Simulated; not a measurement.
Relaxed candidate structures of BP:

A. P-6m2 (No. 187), hP2, AFLOW prototype AB_hP2_187_d_a (B_h, as in WC); a = 3.023 Å, b = 3.023 Å, c = 2.629 Å, α = 90.00°, β = 90.00°, γ = 120.00°; B 1a (0.000, 0.000, 0.000); P 1f (0.667, 0.333, 0.500)

B. Pnma (No. 62), oP8; a = 6.263 Å, b = 3.227 Å, c = 5.376 Å, α = β = γ = 90.00°; B 4c (0.162, 0.750, 0.400); P 4c (0.161, 0.250, 0.608)

C. F-43m (No. 216), cF8, zinc blende type; a = b = c = 4.536 Å, α = β = γ = 90.00°; P 4c (0.250, 0.250, 0.250); B 4a (0.000, 0.000, 0.000)

D. P4₂/mmc (No. 131), tP4; a = 3.004 Å, b = 3.004 Å, c = 5.252 Å, α = 90.00°, β = 90.00°, γ = 90.00°; B 2d (0.500, 0.000, 0.000); P 2f (0.500, 0.500, 0.250)

E. P1 (No. 1), aP12; a = 3.265 Å, b = 4.790 Å, c = 10.036 Å, α = 84.58°, β = 86.00°, γ = 70.28°

F. P6₃/mmc (No. 194), hP4, NiAs type; a = b = 3.076 Å, c = 5.045 Å, α = β = 90.00°, γ = 120.00°; B 2a (0.000, 0.000, 0.000); P 2c (0.333, 0.667, 0.250)

**Question.** Order them by energy per atom (lowest first) at the level r2SCAN (plane waves to 500 eV, PAW, scalar-relativistic).

**Answer.** C (reference), B (+298 meV/atom), E (+0.70 eV/atom), D (+1.11 eV/atom), F (+1.34 eV/atom), A (+1.46 eV/atom)

**Question.** Give each candidate's band gap.

**Answer.** No gap: A, D, E, F. B: 0.80 eV (no spin-orbit coupling); C: 1.41 eV (no spin-orbit coupling).

Probably no minimum, since a slightly shaken restart fell lower: P4₂/mmc, tP4 (by 0.43 eV/atom, to P2).  4 generated cells of layers, chains or molecules, poorly bound without dispersion, are left out. Each run could gain symmetry but not lose that of its start, so entries can be saddle points. From databases, or of a type measured for this composition: F-43m, cF8, zinc blende type; the others are generated cells (placed on structure types, drawn at random, substituted or restacked) that were not matched to a known phase here. Static energies at zero pressure. The runs use different k-meshes, so differences are rounded accordingly. No spin polarisation in the result.
